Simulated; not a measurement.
A starting guess for AgCl:

```yaml
crystal:
  lattice:
    - [0.00000, 2.77315, 2.77315]
    - [2.77315, 0.00000, 2.77315]
    - [2.77315, 2.77315, 0.00000]
  atoms:
    - { symbol: Ag, position: [0.50000, 0.50000, 0.50000] }
    - { symbol: Cl, position: [0.00000, 0.00000, 0.00000] }
```

### Question
What pressure does plane-wave PAW PBE find here?

### Answer
1.6 GPa.

### Question
Cell and atoms are relaxed under the start's symmetry. What changes?

### Answer
The volume grows by 3.6 % and the energy changes by -4 meV/atom; space group Fm-3m. Structure at the end of this relaxation, on an 8×8×8 k-mesh:
```yaml
crystal:
  lattice:
    - [0.00000, 2.80602, 2.80602]
    - [2.80602, 0.00000, 2.80602]
    - [2.80602, 2.80602, 0.00000]
  atoms:
    - { symbol: Ag, position: [0.50000, 0.50000, 0.50000] }
    - { symbol: Cl, position: [0.00000, 0.00000, 0.00000] }
```

The cell was relaxed with PBE under the symmetry of its start. The run is not spin-polarised.

Potentials: the later of the program's two PAW sets.
